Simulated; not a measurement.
SiGeO$_{3}$ in space group P4mm (No. 99; Si on 1b, Ge on 1a, O on 2c, O on 1b), LDA (plane waves, PAW), all energies at zero smearing, with the estimated change up to a 700 eV cutoff added, with one set of potentials and settings (totals compare only within such a set). Cell of 5 atoms (1 Si, 1 Ge, 3 O): -6492.293 eV.

| element | reference phase | E (eV/atom) |
|---|---|---|
| Si | Fd-3m, 2 atoms in the cell | -608.6500 |
| Ge | Fd-3m, 2 atoms in the cell | -4215.7282 |
| O | C2/m, 4 atoms in the cell, spin-polarised | -552.6597 |

Formation energy per atom, worked out: (-6492.293 − 1×(-608.6500) − 1×(-4215.7282) − 3×(-552.6597))/5 = -1.987 eV/atom (-192 kJ per mol of atoms), at 0 K, without zero-point energy or fitted corrections.

The start of the workflow was typed in or built on a structure type; neither database checked (COD, Materials Project) lists it. Its standing as an ambient phase is unchecked. Symmetry was held in the LDA relaxation. At this level the phase is dynamically unstable (imaginary phonons). A crystal of weakly bound units computed without a dispersion correction: the cell and the soft elastic constants depend strongly on that. The references are the lowest solids computed at this level, not always the standard phases (solids in place of the gases).

Potentials: the earlier of the program's two PAW sets. The files were generated under PBE; for other functionals the program regenerates the frozen cores, and for LDA and PBEsol the local potential too.
